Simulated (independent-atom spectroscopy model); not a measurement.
Simulated ion backscattering from a thin film (Rutherford cross sections with L'Ecuyer screening, mean atomic weights, no energy loss or resonances); ideal resolution, and atoms about as light as the ion give no peak. Conditions: 0.2 MeV ¹H ions, scattering angle 120°.

Question: Which composition gives this spectrum?

```
energy (keV)  relative intensity
       128.9                0.92
       182.0                70.9
       190.0               100.0
```

In this model the signal per atom, relative to the largest, is 0.0123 for the peak at 128.9, 0.354 for the peak at 182.0, 1.00 for the peak at 190.0.

A. Li₁₄Co₂S₉
B. Li₂Co₂S₃
C. LiCo₂S₄
D. Li₃Co₄S₈

Answer: D. Assignments: 128.9 Li, 182.0 S, 190.0 Co. Intensity over signal per atom gives Li 0.92/0.0123 ≈ 75, S 70.9/0.354 ≈ 200, Co 100.0/1.00 ≈ 100, in the ratio 3 : 8 : 4.
